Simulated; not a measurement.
BC$_{5}$ in space group P3m1 (No. 156; Pearson symbol hP6) at seven volumes, PBEsol (plane waves, PAW), shape and atoms relaxed at each. One row is withheld.

```
V (Å³/atom)  P (GPa)
-----------  -------
5.382              ?
5.559          27.01
5.737          12.56
5.914           0.00
6.092         -10.91
6.269         -20.39
6.446         -28.63
```

**Question.** Fit the shown pressures and predict the withheld one.

**Answer.** P = (3/2)B₀(x^(7/2) − x^(5/2))[1 + (3/4)(B′ − 4)(x − 1)] with x = (V₀/V)^(2/3). Least squares on the six rows gives V₀ = 5.914 Å³/atom, B₀ = 389 GPa, B′ = 3.65. At V = 5.382, x = 1.0649 and P = 43.53 GPa. The run itself gave 43.66 GPa.

The start of the workflow was typed in or built on a structure type; the Crystallography Open Database copy checked does not list it. Whether it is the stable phase at ambient conditions was not checked. The cell was relaxed with PBEsol under the symmetry of its start; of distortions, only those at the zone centre were tested. Its formation energy is positive at this level, so the cell may be metastable or incomplete.

Potentials: the earlier of the program's two PAW sets. The files were generated under PBE; for other functionals the program regenerates the frozen cores, and for LDA and PBEsol the local potential too.
